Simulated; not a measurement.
A decomposition energy, worked out: La2F3

Theory: DFT PBE, scalar-relativistic, plane waves, PAW. Settings: cutoff 420 eV, Γ-centred meshes spaced at most about 0.3 Å⁻¹, and about 0.25 Å⁻¹ or finer for metals (2π included), Gaussian smearing. No spin polarisation.

The zero of energy is the elements' standard structures at the same level (F₂ as a molecule); no fitted shifts are applied.

These are static total energies at zero pressure. In La2F3 P-3m1 an odd number of electrons in the primitive cell allows no gap without spin; a larger cell or a magnetic state could open one. A magnetic state wasn't ruled out in cells without spin, among them La2F3 P-3m1.

A trial structure of La2F3 (reached from: Y2O3 type (P-3m1); relaxed: space group P-3m1 (No. 164), a = 3.825 Å, c = 6.976 Å) has a formation energy of -2.912 eV/atom. At its composition the lowest mixture among the elements and 2 reference phases computed alike (others may be missing) consists of these:

```json
{"phase": "La (solid)", "source": "element", "ΔE_f (eV/atom)": "0.000"}
{"phase": "LaF3 (P-3c1)", "source": "Materials Project", "ΔE_f (eV/atom)": "-4.139"}
```

**Question.** Write the balanced decomposition and find its energy per atom, per formula unit and per mole of formula units.

**Answer.** Balancing La and F gives La2F3 → La + LaF3. The left side holds 5 atoms, and the products take 1/5 (La) and 4/5 (LaF3) of them. The mixture therefore lies at 1/5 × (0.000) + 4/5 × (-4.139) = -3.311 eV/atom. The reaction energy is -3.311 − (-2.912) = -0.399 eV/atom. Times 5 atoms that is -1.995 eV per La2F3, and times 96.485 it is -192 kJ per mole of La2F3. Decomposition is downhill, so the trial structure is unstable against this mixture.
